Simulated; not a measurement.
**Screening candidate structures of Al2N3**

Theory: DFT PBE, scalar-relativistic, plane waves, PAW. Each cell gets a short relaxation within its symmetry: 420 eV, a coarse mesh through Γ, smearing of 0.2 eV, at most 16 steps to 0.08 eV/Å and 0.8 GPa. No spin polarisation. Energies are free energies per atom, good to about 0.1 eV/atom between metallic cells, end volumes are rough, and groups of ends are read at 0.1 Å.

The candidates are structure types from databases with the species swapped and cells proposed by chemical analogy, with guessed sizes.

| # | made from | sites | V start (Å³/atom) |
| --- | --- | --- | --- |
| 1 | In2O3 cell (R-3c) | Al 12c; N 18e | 10.2 |
| 2 | P2Rh3 cell (P-4m2) | Al 2g; N 1a, 2g | 10.7 |
| 3 | Ti2H3 cell (P4_2/mcm) | Al 4j; N 4e, 2b | 10.1 |
| 4 | proposed by analogy (R-3c) | Al 12c; N 18e | 11.8 |
| 5 | Rb2Au3 cell (Immm) | Al 4i; N 4g, 2b | 12.4 |
| 6 | Er2Se3 cell (P-4m2) | Al 2g; N 2g, 1b | 11.4 |
| 7 | Ga2Se3 cell (Imm2) | Al 4d; N 4d, 2b | 12.9 |
| 8 | Ga2S3 cell (Cc) | Al 4a, 4a; N 4a, 4a, 4a | 12.6 |
| 9 | Ga2Te3 cell (Imm2) | Al 4d; N 4d, 2a | 15.0 |
| 10 | Pr3Si2 cell (P4/mbm) | Al 4g; N 2a, 4h | 14.1 |
| 11 | proposed by analogy (Cmc2_1) | Al 8b; N 4a, 8b | 11.9 |
| 12 | V2B3 cell (Cmcm) | Al 4c, 4c; N 4c, 4c, 4c | 10.1 |
| 13 | Fe3Ge2 cell (P-6m2) | Al 1f, 1c; N 2g, 1e | 11.7 |
| 14 | Ta2Te3 cell (C2/m) | Al 4i, 4i; N 4i, 4i, 4i | 12.5 |
| 15 | V2O3 cell (C2/c) | Al 8f; N 4e, 8f | 11.4 |
| 16 | Sc2Te3 cell (Immm) | Al 4i; N 2d, 4j | 13.6 |
| 17 | B3Os2 cell (P6_3/mmc) | Al 4f; N 4f, 2d | 11.3 |
| 18 | Li3Ga2 cell (R-3m) | Al 6c; N 6c, 3a | 12.9 |
| 19 | Ag2O3 cell (Pn-3m) | Al 4b; N 6d | 10.8 |
| 20 | In2Au3 cell (P-3m1) | Al 2d; N 2d, 1a | 11.8 |
| 21 | Hf2Pt3 cell (I4/mmm) | Al 4e; N 2b, 4e | 12.4 |
| 22 | proposed by analogy (P-3m1) | Al 2d; N 2d, 1a | 11.8 |
| 23 | Ti2Cu3 cell (P4/nmm) | Al 2c, 2c; N 2c, 2c, 2c | 12.7 |
| 24 | In2Se3 cell (C2/m) | Al 4i; N 2c, 4i | 12.4 |
| 25 | proposed by analogy (R-3m) | Al 6c; N 6c, 3a | 11.8 |
| 26 | proposed by analogy (P-3m1) | Al 2d, 2d; N 2c, 2d, 2d | 11.8 |
| 27 | V2O3 cell (P-1) | Al 2i, 2i; N 2i, 2i, 2i | 12.1 |
| 28 | Nd2Si3 cell (Imm2) | Al 2b, 2a; N 2a, 2b, 2a | 14.3 |
| 29 | Cr2S3 cell (R-3) | Al 6c, 3b, 3a; N 18f | 11.6 |

Question: Which candidates end lowest after the short relaxation, and how do the others rank?

Answer: The lowest end has space group P-3m1 (No. 164) and 13.5 Å³/atom; only candidate 26 reaches it. The lowest start before relaxing, candidate 26, is that one.

```csv
#,E start (eV/atom),E end (eV/atom),end group,V end (Å³/atom),finished,same end as
26,0.08,0.00,P-3m1,13.5,yes,-
18,3.17,0.39,R-3m,8.6,stopped early,-
27,1.22,0.45,P-1,10.7,stopped early,-
8,1.32,0.63,Cc,13.1,stopped early,-
13,2.07,0.81,P-6m2,11.7,stopped early,-
23,2.74,0.83,P4/nmm,10.4,yes,-
12,2.50,0.85,Cmcm,10.6,stopped early,-
14,2.46,0.87,C2/m,12.8,stopped early,-
15,1.10,0.88,C2/c,9.4,yes,-
24,1.40,0.91,C2/m,8.8,stopped early,-
28,2.61,0.95,I-4m2,11.1,stopped early,-
1,1.02,0.95,R-3c,9.7,yes,-
4,1.16,0.95,R-3c,9.7,yes,1
17,1.97,0.96,P6_3/mmc,10.5,yes,-
16,1.52,0.98,Immm,10.0,yes,-
29,1.19,0.99,R-3,10.1,yes,-
9,1.55,1.00,Imm2,15.1,yes,-
7,1.37,1.00,Imm2,15.1,yes,9
11,1.58,1.00,Cmc2_1,14.9,yes,-
22,1.39,1.02,P-3m1,9.5,yes,-
3,1.39,1.03,P4_2/mcm,10.0,yes,-
6,1.41,1.04,P-4m2,9.0,yes,-
2,1.29,1.04,P-4m2,9.0,yes,6
19,1.07,1.04,Pn-3m,10.1,yes,-
25,1.53,1.06,R-3m,9.6,yes,-
21,2.29,1.08,I4/mmm,9.2,yes,-
5,2.82,1.19,Immm,10.3,stopped early,-
20,2.13,1.23,P-3m1,9.2,yes,-
10,3.18,1.35,P4/mbm,8.7,yes,-
```

Energies count from the lowest end; groups are read at 0.1 Å. Cells stopped early, at the step cap or the time limit, are upper bounds. Ends are matched loosely, so a merged end can be a slightly distorted copy, and ends listed apart can be strained forms of one structure.

Weakly bound directions are ill-defined at this level, which has no dispersion term (P-3m1, P4/nmm), and this can change margins and order among such cells. A magnetic state wasn't ruled out in cells without spin, among them R-3c. The runs shown took about 47 CPU minutes on Intel(R) Xeon(R) Processor @ 2.50GHz (Skylake/Cascade Lake), a shared host. Some structure types and database cells were kept out of the candidates from the start, so a known form may be missing.
